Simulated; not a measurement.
## How far is this ZnO from the hull?

Theory: DFT PBE, scalar-relativistic, plane waves, PAW. Settings: cutoff 420 eV, Γ-centred meshes spaced at most about 0.3 Å⁻¹, and about 0.25 Å⁻¹ or finer for metals (2π included), Gaussian smearing. No spin polarisation.

Formation energies are uncorrected and refer to the elements' standard structures at the same level (O₂ as a molecule).

All energies are static (0 K, no zero-point motion).

The competitors are the elements and 3 reference phases of this chemical system (from databases or known types: Zn5O12, ZnO, ZnO2), relaxed at the same level; other known phases may be missing.

The candidate was reached from: random cell.

```cif
data_structure
_symmetry_space_group_name_H-M 'Pm-3m'
_symmetry_Int_Tables_number 221
_cell_length_a 4.1066
_cell_length_b 4.1066
_cell_length_c 4.1066
_cell_angle_alpha 90.000
_cell_angle_beta 90.000
_cell_angle_gamma 90.000
_cell_volume 69.26
loop_
_atom_site_label
_atom_site_type_symbol
_atom_site_symmetry_multiplicity
_atom_site_Wyckoff_symbol
_atom_site_fract_x
_atom_site_fract_y
_atom_site_fract_z
_atom_site_occupancy
Zn1 Zn 3 d 0.50000 0.00000 0.00000 1
O1 O 3 c 0.00000 0.50000 0.50000 1
```

Question: Is it stable, and against what?

Answer: Not the lowest form: another structure of the same formula lies lower. Its formation energy is -0.629 eV/atom. The lowest competing phase at this composition is this:

```tsv
phase	space group	source	share of atoms	ΔE_f (eV/atom)
ZnO	P6_3mc (No. 186)	COD	1.0000	-1.424
```

The candidate lies 0.79 eV/atom above this phase (0.80 eV/atom from unrounded values). The candidate matches no cell in the subsets of the Crystallography Open Database and the Materials Project at hand. The margin is far too high for a likely synthesis.
